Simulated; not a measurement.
MgSe (zinc blende), relaxed with LDA (plane waves, PAW): a = 5.871 Å, b = 5.871 Å, c = 5.871 Å, α = 90.00°, β = 90.00°, γ = 90.00°.

```
Property                         Result
-------------------------------  ------
gap (eV)                           2.55
ΔH_f (eV/atom)                    -1.24
B₀ by P(V) fit (GPa)               50.8
electron conductivity mass (mₑ)    0.18
```

Q: The same phase is relaxed and computed with r²SCAN in the same code. What are the cell and these values now?

A: a = 5.947 Å, b = 5.947 Å, c = 5.947 Å, α = 90.00°, β = 90.00°, γ = 90.00°.

- gap (eV) = 3.33
- ΔH_f (eV/atom) = -1.47
- B₀ by P(V) fit (GPa) = 49.6
- electron conductivity mass (mₑ) = 0.21

Standing as an ambient phase not checked: MgSe, zinc blende. All cells were relaxed under the symmetry of their starts (and spin orders); stability against distortions was not tested throughout. Scalar-relativistic: spin–orbit coupling is off unless named, which matters more the heavier the elements.

Potentials: the later of the program's two PAW sets.

The program is a plane-wave DFT code.

Formation energies count from the lowest solids of the elements computed at the same level, not from gases.
